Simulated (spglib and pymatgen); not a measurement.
Simulated powder pattern, Fe Kα, λ = 1.93735 Å (kinematic, ideal powder, no thermal factors, no anomalous dispersion; the 14 strongest lines at most, above 1 %, up to 2θ = 90°):

```
2θ (°)  I/Imax (%)
------  ----------
26.98           63
38.52          100
47.66           41
55.62           21
62.88           47
69.69           25
82.57          9.8
88.82           30
```

Pick the candidate that matches the pattern.
A. LaB6, Pm-3m (No. 221), a = b = c = 4.1526 Å, α = β = γ = 90.00°
B. LaF3, P6₃/mmc (No. 194), a = b = 4.1499 Å, c = 7.3265 Å, α = β = 90.00°, γ = 120.00°
C. LaBr3, P6₃/m (No. 176), a = b = 8.0540 Å, c = 4.5103 Å, α = β = 90.00°, γ = 120.00°
D. BP, F-43m (No. 216), a = b = c = 4.5321 Å, α = β = γ = 90.00°

A, LaB6, Pm-3m (No. 221), a = b = c = 4.1526 Å, α = β = γ = 90.00°

Other candidates: BP, DFT-relaxed, Materials Project mp-1479; LaF3, DFT-relaxed, Materials Project mp-8354; LaBr3, DFT-relaxed, Materials Project mp-23263.

Structure: Materials Project mp-2680, relaxed with DFT. By spglib and pymatgen, symprec 0.01 Å.
